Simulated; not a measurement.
Nb2AlB2 in space group Cmmm (No. 65; Al on 2a, Nb on 4j, B on 4i) under volume change, plane-wave PAW r²SCAN, shape and atoms relaxed at each volume.

```
V (Å³/atom)  E − E(relaxed) (meV/atom)  P (GPa)
-----------  -------------------------  -------
11.011                            73.8    23.61
11.374                            31.0    14.44
11.737                             7.3     6.64
12.100                             0.0    -0.01
12.463                             6.6    -5.65
12.826                            24.8   -10.19
13.189                            52.0   -13.72
```

What does a third-order Birch–Murnaghan fit give for V₀, B₀ and B′?

V₀ = 12.10 Å³/atom, B₀ = 199 GPa, B′ = 4.9.

The start of the workflow was typed in or built on a structure type; neither database checked (COD, Materials Project) lists it. Whether it is the stable phase at ambient conditions was not checked. The r²SCAN relaxation kept the symmetry of its start; its stability against distortions is not shown here. The run is not spin-polarised.

Potentials: the earlier of the program's two PAW sets. The files were generated under PBE; for other functionals the program regenerates the frozen cores, and for LDA and PBEsol the local potential too.
